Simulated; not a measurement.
Cd$_{2}$SeS in space group P3m1 (No. 156; Cd on 1a, Cd on 1b, Se on 1b, S on 1a) under volume change, plane-wave PAW r²SCAN, shape and atoms relaxed at each volume.

| V (Å³/atom) | E − E(relaxed) (meV/atom) | P (GPa) | gap on the k-mesh (eV) |
|---|---|---|---|
| 24.650 | 45.0 | 6.45 | 1.42 |
| 25.462 | 18.9 | 3.94 | 1.35 |
| 26.275 | 4.5 | 1.81 | 1.28 |
| 27.087 | 0.0 | 0.00 | 1.22 |
| 27.900 | 4.0 | -1.53 | 1.15 |
| 28.713 | 15.1 | -2.83 | 1.09 |
| 29.525 | 32.4 | -3.93 | 1.02 |

### Question
What does a third-order Birch–Murnaghan fit give for V₀, B₀ and B′?

### Answer
V₀ = 27.09 Å³/atom, B₀ = 55.3 GPa, B′ = 4.5.

### Question
How does the gap respond to pressure near equilibrium?

### Answer
dE_g/d ln V ≈ -2.2 eV, so dE_g/dP = −(dE_g/d ln V)/B₀ ≈ 39 meV/GPa (for the gap sampled on this mesh).

The workflow started from a Materials Project entry (that database holds measured and hypothetical structures alike); the Crystallography Open Database copy checked does not list it. Whether it is the stable phase at ambient conditions was not checked. The r²SCAN relaxation kept the symmetry of its start; its stability against distortions is not shown here. Scalar-relativistic: spin–orbit coupling is off unless named, which matters more the heavier the elements.

Potentials: the later of the program's two PAW sets.
